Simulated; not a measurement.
Input file for the program:

Input:
```yaml
crystal:
  lattice:
    - [6.4731821903, 0.0, 0.0]
    - [0.0, 6.4731821903, 0.0]
    - [0.0, 0.0, 6.4731821903]
  atoms:
    - { symbol: Mg, position: [0.5, 0.5, 0.0] }
    - { symbol: Mg, position: [0.0, 0.5, 0.5] }
    - { symbol: Mg, position: [0.0, 0.0, 0.0] }
    - { symbol: Mg, position: [0.5, 0.0, 0.5] }
    - { symbol: Se, position: [0.1060228925, 0.8939771075, 0.3939771075] }
    - { symbol: Se, position: [0.8939771075, 0.1060228925, 0.6060228925] }
    - { symbol: Se, position: [0.3939771075, 0.1060228925, 0.8939771075] }
    - { symbol: Se, position: [0.6060228925, 0.8939771075, 0.1060228925] }
    - { symbol: Se, position: [0.6060228925, 0.6060228925, 0.6060228925] }
    - { symbol: Se, position: [0.3939771075, 0.3939771075, 0.3939771075] }
    - { symbol: Se, position: [0.8939771075, 0.3939771075, 0.1060228925] }
    - { symbol: Se, position: [0.1060228925, 0.6060228925, 0.8939771075] }
kpoints:
  mp_grid: { grid: [5, 5, 5] }
hamiltonian:
  xc: r2scan
  pseudopotentials: { kind: paw }
scf:
  occupations: { method: gaussian, width: 0.01 }
relax:
  f_tol: 0.01
  max_steps: 60
  cell: { stress_tol: 0.008 }
output: { eigenvalues: true }
```

Output (shortened):

```
Pseudopotential: Mg, paw, valence charge 10
Pseudopotential: Se, paw, valence charge 16
Functional definition: r2SCAN
Crystal: 12 atoms, lattice volume = 271.240 Å³
Basis set: ecut = 500 eV, 6931 PW (Γ), exchange–correlation on 192×192×192 points (64 copies of the dense FFT grid, shifted against one another)
Bands: 101, of which v1, the nominal top of the filled ones, is band 84 counted from 1 (83 counted from 0)
Symmetry: 24 space group operations
Space group: Pa-3 (ITA 205), of the structure as read, at distance tolerance 6.5e-5 Å
k-points: 11 of 125
SCF iter   1: F=—  HF=-51542.386584 eV  |F-HF|=—  |Δ(HF+E_count)|=         —  Δρ=4.96e-3  dr2=3.92e-2  dr2_τ=3.52e-2  ethr=1.77e-3  ⟨swp⟩=6.0  Hψ=3977  notcnv=0  defer=10
preconditioner: auto → Resta (q_TF=auto, 2.519 Å⁻¹)
SCF iter   2: F=—  HF=-51542.559151 eV  |F-HF|=—  |Δ(HF+E_count)|=   1.73e-1  Δρ=2.83e-3  dr2=2.01e-2  dr2_τ=2.20e-4  ethr=2.33e-5  ⟨swp⟩=2.4  Hψ=2268  notcnv=0  defer=142
SCF iter   3: F=—  HF=-51542.560422 eV  |F-HF|=—  |Δ(HF+E_count)|=   1.27e-3  Δρ=8.04e-4  dr2=2.19e-3  dr2_τ=5.56e-5  ethr=1.19e-5  ⟨swp⟩=2.8  Hψ=1793  notcnv=0  defer=142
SCF iter   4: F=—  HF=-51542.560661 eV  |F-HF|=—  |Δ(HF+E_count)|=   2.38e-4  Δρ=1.90e-4  dr2=8.57e-5  dr2_τ=2.33e-6  ethr=1.30e-6  ⟨swp⟩=2.0  Hψ=1321  notcnv=0  defer=142
SCF iter   5: F=—  HF=-51542.560785 eV  |F-HF|=—  |Δ(HF+E_count)|=   1.24e-4  Δρ=5.52e-5  dr2=1.10e-5  dr2_τ=3.60e-7  ethr=5.10e-8  ⟨swp⟩=2.0  Hψ=1893  notcnv=0  defer=142
SCF iter   6: F=—  HF=-51542.560784 eV  |F-HF|=—  |Δ(HF+E_count)|=   1.96e-7  Δρ=1.13e-5  dr2=3.71e-7  dr2_τ=9.00e-9  ethr=6.55e-9  ⟨swp⟩=2.0  Hψ=1892  notcnv=0  defer=142
SCF iter   7: F=-51542.560785 eV  HF=-51542.560785 eV  |F-HF|=4.66e-9  |Δ(HF+E_count)|=   2.12e-7  Δρ=2.67e-6  dr2=1.60e-8  dr2_τ=6.11e-10  ethr=5.95e-11  ⟨swp⟩=9.5  Hψ=4996  notcnv=0
SCF 1 converged in 7 iterations: F = -51542.560785 eV  dr2 = 1.60e-8
relax step   1: F+E_penalty+E_count = -51542.56078458 eV  Δ(F+E_penalty+E_count) = +0.000e0 eV  max|allowed force component| = 2.329e-5 eV/Å  Δτ_max = 0.0000 Å  P = -0.002 GPa  Ω = 271.240 Å³  (7 SCF iters, dr2 threshold 1.00e-7 eV, accepted)
Crystal: 12 atoms, lattice volume = 271.240 Å³
iter 1 solved again at ethr=4.98e-8 eV; its pass at ethr=3.10e-3 eV (dr2=8.37e-5 eV) is discarded
SCF iter   1: F=—  HF=-51542.560665 eV  |F-HF|=—  |Δ(HF+E_count)|=         —  Δρ=2.82e-6  dr2=1.75e-8  dr2_τ=7.22e-10  ethr=4.98e-8  ⟨swp⟩=4.0  Hψ=7047  notcnv=0
preconditioner: auto → Resta (q_TF=auto, 2.519 Å⁻¹)
SCF iter   2: F=—  HF=-51542.560785 eV  |F-HF|=—  |Δ(HF+E_count)|=   1.20e-4  Δρ=1.51e-6  dr2=6.53e-9  dr2_τ=1.80e-10  ethr=1.04e-11  ⟨swp⟩=2.9  Hψ=2256  notcnv=0
SCF iter   3: F=—  HF=-51542.560785 eV  |F-HF|=—  |Δ(HF+E_count)|=   3.75e-9  Δρ=4.69e-7  dr2=7.19e-10  dr2_τ=3.56e-11  ethr=3.89e-12  ⟨swp⟩=2.0  Hψ=1411  notcnv=0
SCF iter   4: F=—  HF=-51542.560785 eV  |F-HF|=—  |Δ(HF+E_count)|=  3.20e-10  Δρ=7.05e-8  dr2=9.51e-12  dr2_τ=2.81e-13  ethr=1.00e-12  ⟨swp⟩=2.0  Hψ=1328  notcnv=0
SCF iter   5: F=-51542.560785 eV  HF=-51542.560785 eV  |F-HF|=1.46e-11  |Δ(HF+E_count)|=  2.91e-11  Δρ=1.64e-8  dr2=4.30e-13  dr2_τ=4.88e-14  ethr=1.00e-12  ⟨swp⟩=5.4  Hψ=4331  notcnv=0
SCF 2 converged in 5 iterations: F = -51542.560785 eV  dr2 = 4.30e-13
relax step   2: F+E_penalty+E_count = -51542.56078458 eV  Δ(F+E_penalty+E_count) = -3.369e-9 eV  max|allowed force component| = 2.534e-5 eV/Å  Δτ_max = 0.0000 Å  P = -0.002 GPa  Ω = 271.240 Å³  stress off target by 1.72e-3 GPa  SCF on the basis re-selected at …
basis re-selected at this cell: Δ(F+E_penalty+E_count) = -3.369e-9 eV, ΔP = +0.000 GPa vs the last step
the relaxation is at rest under the 24 symmetry operations that the run kept from its start: a minimum is not shown …
SCF converged after 5 iterations
Stability not checked: this state was not tested for a lower state beside it, because too few of the mixer's solves of this state at the end of the SCF gave a …
Free energy (F): -51542.560785 eV
Harris-Foulkes:  -51542.560785 eV  (|F-HF|=1.46e-11)
Internal energy: -51542.560785 eV  (E = F + TS)
E sigma→0 (E₀):  -51542.560785 eV
Fermi energy:    8.186912 eV
--- Per-component energies (eV) ---
  E_band       = -4603.191722
  E_kinetic    = 1256.777406
  E_local      = -25520.237830  (includes V_loc(G=0)·N_el)
  E_nonlocal   = -4378.956977
  E_hartree    = 11759.616708
  E_xc         = -898.615642
  E_vxc        = -1007.841606  (∫ρ·V_xc dr)
  E_paw        = -16587.915778  (= ΣΔE_a)
  E_vpaw       = 1476.418944  (= ΣTr[D̂ρ^β])
  E_aug_tail   = -0.001665  (compensation charges beyond the density's cutoff)
  E_vtau       = 51.416580  (kinetic-family band-sum trace: ∫τ·v_τ [+ j·A + Jᵃ·Aᵃ] dr)
  E_ewald      = -17159.004010
  E_core_change = -14.222995  (= ΣΔE_core)
  E_smearing   =  0.000000  (= −TS)
  E_closure    = 0.000000  (closes the sum)
  Σ components = -51542.560785   (vs F -51542.560785, Δ=0.00e0)
  [band-id]    e_kinetic+e_local+e_nonlocal+2·e_hartree+e_vxc+e_vpaw+e_augmentation_tail+e_vtau = -4603.191734   (vs E_band -4603.191722, Δ=-1.18e-5)
--- Forces (eV/Å), atoms counted from 1 ---
  atom   1  Mg     0.00000000     0.00000000     0.00000000
  atom   2  Mg     0.00000000     0.00000000     0.00000000
  atom   3  Mg     0.00000000     0.00000000     0.00000000
  atom   4  Mg     0.00000000     0.00000000     0.00000000
  atom   5  Se    -0.00002534     0.00002534     0.00002534
  atom   6  Se     0.00002534    -0.00002534    -0.00002534
  atom   7  Se     0.00002534    -0.00002534     0.00002534
  atom   8  Se    -0.00002534     0.00002534    -0.00002534
  atom   9  Se    -0.00002534    -0.00002534    -0.00002534
  atom  10  Se     0.00002534     0.00002534     0.00002534
  atom  11  Se     0.00002534     0.00002534    -0.00002534
  atom  12  Se    -0.00002534    -0.00002534     0.00002534
  max |Σ_I F_I| component: 6.03e-18 eV/Å
--- Stress (GPa, compression-positive) ---
       -0.001724       0.000000       0.000000
        0.000000      -0.001724       0.000000
        0.000000       0.000000      -0.001724
  P = ⅓ Tr σ = -0.0017 GPa (-0.017 kbar)
--- Band table (eV; the first three rows and the last of 11) ---
  k-point 0: bands = ["-70.9588", "-70.9588", "-70.9588", "-70.9588", "-40.9617", "-40.9617", "-40.9617", "-40.9614", "-40.8770", "-40.8766", "-40.8766", "-40.8766", "-40.8539", "-40.8539", "-40.8539", "-40.8537", "-40.8537", "-40.8535", "-40.8535", …
  k-point 1: bands = ["-70.9588", "-70.9588", "-70.9588", "-70.9588", "-40.9617", "-40.9617", "-40.9617", "-40.9615", "-40.8769", "-40.8766", "-40.8766", "-40.8766", "-40.8539", "-40.8539", "-40.8539", "-40.8537", "-40.8536", "-40.8535", "-40.8535", …
  k-point 2: bands = ["-70.9588", "-70.9588", "-70.9588", "-70.9588", "-40.9617", "-40.9617", "-40.9616", "-40.9615", "-40.8768", "-40.8767", "-40.8766", "-40.8766", "-40.8538", "-40.8538", "-40.8538", "-40.8537", "-40.8536", "-40.8536", "-40.8536", …
  k-point 10: bands = ["-70.9588", "-70.9588", "-70.9588", "-70.9588", "-40.9617", "-40.9617", "-40.9617", "-40.9616", "-40.8767", "-40.8767", "-40.8767", "-40.8767", "-40.8539", "-40.8539", "-40.8538", "-40.8538", "-40.8535", "-40.8535", "-40.8535", …
--- Relaxed structure (1 steps of the walk, 1 accepted, 1 SCFs on fresh bases) ---
  F+E_penalty+E_count = -51542.56078458 eV   max|allowed force component| = 2.534e-5 eV/Å   (the final SCF, on the basis selected at the relaxed cell)
  cell:  # Å, volume = 271.2398 Å³
    - [6.4731821903, 0.0, 0.0]
    - [0.0, 6.4731821903, 0.0]
    - [0.0, 0.0, 6.4731821903]
  atoms:
    - { symbol: Mg, position: [0.5, 0.5, 0.0] }
    - { symbol: Mg, position: [0.0, 0.5, 0.5] }
    - { symbol: Mg, position: [0.0, 0.0, 0.0] }
    - { symbol: Mg, position: [0.5, 0.0, 0.5] }
    - { symbol: Se, position: [0.1060228925, 0.8939771075, 0.3939771075] }
    - { symbol: Se, position: [0.8939771075, 0.1060228925, 0.6060228925] }
    - { symbol: Se, position: [0.3939771075, 0.1060228925, 0.8939771075] }
    - { symbol: Se, position: [0.6060228925, 0.8939771075, 0.1060228925] }
    - { symbol: Se, position: [0.6060228925, 0.6060228925, 0.6060228925] }
    - { symbol: Se, position: [0.3939771075, 0.3939771075, 0.3939771075] }
    - { symbol: Se, position: [0.8939771075, 0.3939771075, 0.1060228925] }
    - { symbol: Se, position: [0.1060228925, 0.6060228925, 0.8939771075] }
```

Cost: roughly 80 core-seconds on shared cores.

The workflow started from a Materials Project entry (that database holds measured and hypothetical structures alike); the Crystallography Open Database copy checked does not list it. Whether it is the stable phase at ambient conditions was not checked. The cell was relaxed with r²SCAN under the symmetry of its start; whether a distortion lowers the energy is not shown. Scalar-relativistic: spin–orbit coupling is off unless named, which matters more the heavier the elements.

Potentials: the later of the program's two PAW sets.

The program is a plane-wave DFT code.
